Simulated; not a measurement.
In PBEsol (plane waves, PAW), ZnO in the hexagonal phase (P6_3mc; Zn on 2a, Zn on 2b, O on 2a, O on 2b) relaxes to a = 3.222 Å, c = 10.471 Å. Zn on 2a has 4 nearest neighbours from 1.97 Å (tetrahedral); Zn on 2b has 4 nearest neighbours from 1.97 Å (tetrahedral); O on 2a has 4 nearest neighbours from 1.97 Å (tetrahedral); O on 2b has 4 nearest neighbours from 1.97 Å (tetrahedral). Against the elements it lies at -1.43 eV/atom, with no fitted shifts.

It is gapped at this level: 0.65 eV (direct). The valence maximum lies at Γ and the conduction minimum at Γ. The screened hybrid HSE06 puts the gap at 2.47 eV. The electron mass is 0.12 mₑ (isotropic).

The bulk modulus is 145 GPa. The relaxed-ion elastic constants in GPa are C11 = 202, C12 = 127, C13 = 105, C33 = 224, C44 = 35.0. The elastic constants imply a Debye temperature near 390 K. Perturbation theory gives ε∞ = 5.48 (xx = yy), 5.50 (zz). Born charges are Zn +2.13 to +2.14, O -2.14 to -2.13 e.

A made-up cell: these elements were put on the sites of a structure type. Its sites differ from those of the usual phase in this space group: another stacking or structure type. The PBEsol relaxation kept the symmetry of its start; whether a distortion lowers the energy is not shown. The references are the lowest solids computed at this level, not always the standard phases (solids in place of the gases).

Potentials: the later of the program's two PAW sets.
